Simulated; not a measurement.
# SnPb3O4 and its competing phases

The calculation used DFT PBE, scalar-relativistic, plane waves, PAW. Settings: cutoff 420 eV, Γ-centred meshes spaced at most about 0.3 Å⁻¹ (2π included), Gaussian smearing. No spin polarisation.

Energies over the elements count from the elements' standard structures at the same level (O₂ as a molecule), with no fitted energy shifts. The references include grey tin.

These are static total energies at zero pressure. Weakly bound directions are ill-defined at this level, which has no dispersion term (SnPb3O4 Pm). These runs have no spin–orbit coupling, which can matter for Pb.

The competitors are the elements and 15 reference phases of this chemical system (from databases or known types, among them Pb2O, Pb2O3, Pb3O4, PbO, PbO2, Sn2O, Sn3O, Sn3O4), relaxed at the same level; other known phases may be missing.

The candidate was reached from: Pb/Sn ordered on a cell of PbO.

```xyz
8
Lattice="5.7978 0.0000 0.0000 0.0000 4.7102 0.0000 -0.6926 0.0000 6.2178" Properties=species:S:1:pos:R:3 pbc="T T T"
Sn   -0.5175    0.0000    4.9207
Pb   -0.1029    2.3551    1.3487
Pb    2.1099    2.3551    4.8539
Pb    3.0258    0.0000    1.3957
O     5.2460    0.0000    0.6891
O    -0.1454    2.3551    5.3927
O     3.4690    2.3551    0.8131
O     1.5383    0.0000    5.4574
```

Q: Into what would it decompose?

A: Its formation energy is -1.124 eV/atom. The lowest competing mixture at this composition is this:

```tsv
phase	space group	source	share of atoms	ΔE_f (eV/atom)
Pb	-	element	0.1250	-0.0066
SnPb2O4	P4_2/mbc (No. 135)	Materials Project	0.8750	-1.355
```

The lowest database cell of Pb (-0.0066) lies slightly below the reference, hence the non-zero entry.

The mixture lies at -1.186 eV/atom, and the candidate lies 62 meV/atom above it. The candidate matches no cell in the subsets of the Crystallography Open Database and the Materials Project at hand. Checks: imaginary modes on a 1×2×1 q mesh (to 113i cm⁻¹). So it is a saddle point, neither stable nor metastable.
